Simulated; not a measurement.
## ZrOs, relaxation

Launch command:

```bash
dft run input.yaml --threads 2 --pin off --max-ram 2560MiB --backend cpu --events-out ev --progress --plain --runs-dir out
```

Input:

```yaml
crystal:
  lattice:
    - [3.205347, 3.205347, 0.0]
    - [0.0, 3.205347, 3.205347]
    - [3.205347, 0.0, 3.205347]
  atoms:
    - { symbol: Os, position: [0.0, 0.0, 0.0], spin: 2, spin_axis: [0.70711, 0.0, 0.70711] }
    - { symbol: Os, position: [0.5, 0.5, 0.5], spin: 2, spin_axis: [0.70711, 0.0, 0.70711] }
    - { symbol: Zr, position: [0.25, 0.25, 0.25] }
    - { symbol: Zr, position: [0.75, 0.75, 0.75] }
  symmetry: { tolerance: 0.0003 }
kpoints:
  mp_grid: { grid: [7, 7, 7], shift: [0, 0, 0] }
magnetization:
  noncollinear: true
  spin_orbit: true
scf:
  occupations: { method: fermi_dirac, width: 0.081 }
  lower_state_search: "off"
hamiltonian:
  pseudopotentials: { kind: paw_fr }
  xc: r2scan
basis:
  ecutwfc: 500
  fft_grid_basis: typed
relax:
  max_steps: 60
  cell: { p_target: 0.0 }
output:
  forces: true
  stress: true
  eigenvalues: true
  bader: true
  populations: true
  elf: true
  write_potential: true
  volumetric_format: npy
  dos:
    e_range: [-12, 8]
    de: 0.05
    projected: { site_lists: { Os: [Os], Zr: [Zr] } }
    method: { smearing: { sigma: 0.1, scheme: gaussian } }
  write_density: true
checkpoint:
  read: saved_state
```

Origin of the cell: a known structure type with other elements, at an estimated volume, so it need not be a known compound.

The saved state is a converged single point of the same cell.

Steps («new basis» is an SCF on plane waves selected anew at the same cell):

| step | ΔF (meV/atom) | max force component (eV/Å) | P (GPa) | volume (Å³) | SCF iterations | step was |
| --- | --- | --- | --- | --- | --- | --- |
| 1 | 0.0 | 0.000 | 15.66 | 65.87 | 7 | accepted |
| 2 | 19.9 | 0.000 | -14.46 | 75.98 | 14 | rejected |
| 3 | -49.4 | 0.000 | -1.54 | 70.76 | 13 | accepted |
| 4 | -50.1 | 0.000 | -0.13 | 70.29 | 10 | accepted |
| 5 | -50.1 | 0.000 | 0.00 | 70.25 | 8 | accepted |
| 6 | -51.0 | 0.000 | 0.03 | 70.25 | 8 | new basis |

Step 1, with forces in eV/Å:

```xyz
4
Lattice="3.205 3.205 0.000 0.000 3.205 3.205 3.205 0.000 3.205" Properties=species:S:1:pos:R:3:forces:R:3 pbc="T T T" step=1
Os    0.000    0.000    0.000    0.000    0.000    0.000
Os    3.205    3.205    3.205    0.000    0.000    0.000
Zr    1.603    1.603    1.603    0.000    0.000    0.000
Zr    4.808    4.808    4.808    0.000    0.000    0.000
```

Step 3, with forces in eV/Å:

```xyz
4
Lattice="3.283 3.283 0.000 0.000 3.283 3.283 3.283 0.000 3.283" Properties=species:S:1:pos:R:3:forces:R:3 pbc="T T T" step=3
Os    0.000    0.000    0.000    0.000    0.000    0.000
Os    3.283    3.283    3.283    0.000    0.000    0.000
Zr    1.641    1.641    1.641    0.000    0.000    0.000
Zr    4.924    4.924    4.924    0.000    0.000    0.000
```

Step 4, with forces in eV/Å:

```xyz
4
Lattice="3.276 3.276 0.000 0.000 3.276 3.276 3.276 0.000 3.276" Properties=species:S:1:pos:R:3:forces:R:3 pbc="T T T" step=4
Os    0.000    0.000    0.000    0.000    0.000    0.000
Os    3.276    3.276    3.276    0.000    0.000    0.000
Zr    1.638    1.638    1.638    0.000    0.000    0.000
Zr    4.913    4.913    4.913    0.000    0.000    0.000
```

Step 6, with forces in eV/Å:

```xyz
4
Lattice="3.275 3.275 0.000 0.000 3.275 3.275 3.275 0.000 3.275" Properties=species:S:1:pos:R:3:forces:R:3 pbc="T T T" step=6
Os    0.000    0.000    0.000    0.000    0.000    0.000
Os    3.275    3.275    3.275    0.000    0.000    0.000
Zr    1.637    1.637    1.637    0.000    0.000    0.000
Zr    4.912    4.912    4.912    0.000    0.000    0.000
```

```
Free energy lowered by  : 51.0 meV/atom
Volume change           : 6.66 %
Final pressure          : 0.03 GPa
Relaxation steps listed : 6
```

Caveats: a starting moment was lost; no moments, though an odd count or open d shells may carry them; the relaxation held the start's symmetry, so the end may be a saddle point.

It ran for 12 min on 2 threads of Intel(R) Xeon(R) 6975P-C (Granite Rapids) (shared host), peak memory 1.3 GiB, from a saved density.
